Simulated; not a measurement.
# Calculated quadrupolar parameters for Li2CuPO4

The cell is a Materials Project structure (computed, not necessarily an observed phase), taken as it stands.

```
CELL_PARAMETERS angstrom
5.06793 0.00000 0.00000
-0.03040 5.35823 0.00000
-0.00004 -0.03989 6.23799
ATOMIC_POSITIONS crystal
Li 0.49176 0.15521 0.00064
Li 0.99696 0.32807 0.75172
Li 0.49128 0.67287 0.74600
Li 0.49008 0.67490 0.25410
Cu 0.99886 0.82072 0.49867
Cu 0.00449 0.33193 0.25002
P 0.99739 0.82727 0.99488
P 0.49765 0.17852 0.50531
O 0.89272 0.09965 0.98639
O 0.30485 0.82039 0.99979
O 0.88964 0.67911 0.79644
O 0.38691 0.31304 0.70781
O 0.80426 0.18897 0.51295
O 0.40830 0.89851 0.50161
O 0.40800 0.31206 0.29424
O 0.87944 0.69878 0.19942
```

Sites (sets of like atoms) are named by element and the number of their first atom in this list.

Computed with an electronic-structure code: DFT, r2SCAN, plane waves and PAW, scalar-relativistic, 500 eV cutoff, Γ-centred 5×4×4 k-points, Fermi–Dirac smearing 0.02 eV.

V_zz is the principal component of the electric field gradient with the largest magnitude, η = (V_xx − V_yy)/V_zz and C_Q = eQV_zz/h. Directions are in the Cartesian axes of the cell vectors above, for the atom listed; none is given where the gradient is under 0.02 or η is above 0.95.

```csv
site,first atom,first shell,V_zz (10²¹ V/m²),η,"direction of V_zz (x, y, z)"
Li1,1,4 O at 2.02–2.09 Å; also 1 O at 3.05 Å,0.095,0.52,-0.39 0.92 -0.03
Li2,2,4 O at 1.92–2.00 Å; also 1 O at 3.10 Å,0.051,0.98,–
Li3,3,4 O at 2.00–2.04 Å; also 1 O at 3.07 Å,-0.058,0.89,-0.16 0.96 -0.21
Li4,4,4 O at 1.99–2.01 Å; also 1 O at 3.12 Å,-0.057,0.55,-0.28 0.95 0.13
Cu5,5,4 O at 2.06–2.21 Å; also 1 O at 3.02 Å,4.03,0.53,-0.12 0.99 0.04
Cu6,6,4 O at 2.07–2.13 Å; also 1 O at 3.04 Å,1.59,0.57,-0.01 0.12 0.99
P7,7,4 O at 1.56–1.57 Å,0.71,0.96,–
P8,8,4 O at 1.56–1.57 Å,-0.46,0.90,-0.49 0.39 0.78
O9,9,"1 P at 1.56 Å, 2 Li at 1.98–2.06 Å, 1 Cu at 2.13 Å; also 1 Li at 3.05 Å",8.88,0.26,-0.32 0.94 0.06
O10,10,"1 P at 1.56 Å, 3 Li at 2.00–2.02 Å",9.41,0.04,1.00 -0.03 0.01
O11,11,"1 P at 1.56 Å, 2 Li at 1.98–2.04 Å, 1 Cu at 2.08 Å; also 1 Li at 3.07 Å",8.71,0.37,0.30 0.41 0.86
O12,12,"1 P at 1.56 Å, 3 Li at 2.00–2.09 Å; also 1 Li at 3.10 Å",9.10,0.05,-0.32 0.45 0.84
O13,13,"1 P at 1.56 Å, 1 Li at 1.92 Å, 1 Cu at 2.08 Å; also 1 Cu at 2.21 Å",8.97,0.23,1.00 0.02 -0.07
O14,14,"1 P at 1.56 Å, 2 Li at 1.99–2.00 Å, 1 Cu at 2.11 Å; also 1 Cu at 3.02 Å",9.13,0.35,0.35 0.94 0.01
O15,15,"1 P at 1.57 Å, 2 Li at 2.00–2.06 Å, 1 Cu at 2.07 Å; also 1 Cu at 3.04 Å",8.96,0.31,0.36 -0.44 0.82
O16,16,"1 P at 1.57 Å, 1 Li at 2.01 Å, 2 Cu at 2.06–2.09 Å; also 1 Li at 3.12 Å",8.64,0.15,-0.28 -0.45 0.85
```

At O9, O10, O11, O12, O13 and O14 and others V_zz points along its shortest bond, to P (within 8°) in each case.

At this cell the principal stresses reach 5 GPa in size with r2SCAN, which can matter for small gradients. The largest force is 0.6 eV/Å, so the atoms aren't at the calculated equilibrium and relaxing them would move these values. With these PAW files V_zz is typically within 2 to 3 % of all-electron values, but misses above 10 % occur on Li. Where η is near 1 the sign of V_zz means little.

The run behind this (16 atoms in its input) took 3.3 min on one thread of Arm Neoverse V1. The command was `dft run input.yaml --threads 1 --pin off --max-ram 2560MiB --backend cpu --events-out ev --progress --plain --runs-dir out`. The host was shared, so the time is rough. The program was a development build.
